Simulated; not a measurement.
SiO₂:
```cif
data_O4Si2
_chemical_formula_sum 'Si2 O4'
_space_group_name_H-M_alt 'P 1'
_space_group_IT_number 1
_cell_length_a 5.21717
_cell_length_b 5.21717
_cell_length_c 5.21717
_cell_angle_alpha 60.000
_cell_angle_beta 60.000
_cell_angle_gamma 60.000
loop_
_space_group_symop_operation_xyz
  'x, y, z'
loop_
_atom_site_label
_atom_site_type_symbol
_atom_site_fract_x
_atom_site_fract_y
_atom_site_fract_z
_atom_site_occupancy
Si1 Si 0.75000 0.75000 0.75000 1
Si2 Si 0.50000 0.50000 0.50000 1
O1 O 0.62500 0.62500 0.12500 1
O2 O 0.62500 0.12500 0.62500 1
O3 O 0.62500 0.62500 0.62500 1
O4 O 0.12500 0.62500 0.62500 1
```

Relaxed with LDA.

Q: Decompose the optical modes at the zone centre into irreducible representations, and say which are infrared and Raman allowed.

A: Point group m-3m: Γ_opt = A2u + Eu + 2T1u + T2g + T2u. Infrared: T1u. Raman: T2g.

Q: Assign frequencies (DFPT, the unnamed program at the LDA level (PAW); without the LO–TO term).

A: T2u 81i, Eu 345, T1u 413, T2g 757, T1u 1138, A2u 1206 cm⁻¹.

Space group Fd-3m. This is a known high-temperature phase of the composition, computed here at zero pressure and temperature. Symmetry was held in the LDA relaxation. At this level the phase is dynamically unstable (imaginary phonons).

Potentials: the later of the program's two PAW sets.
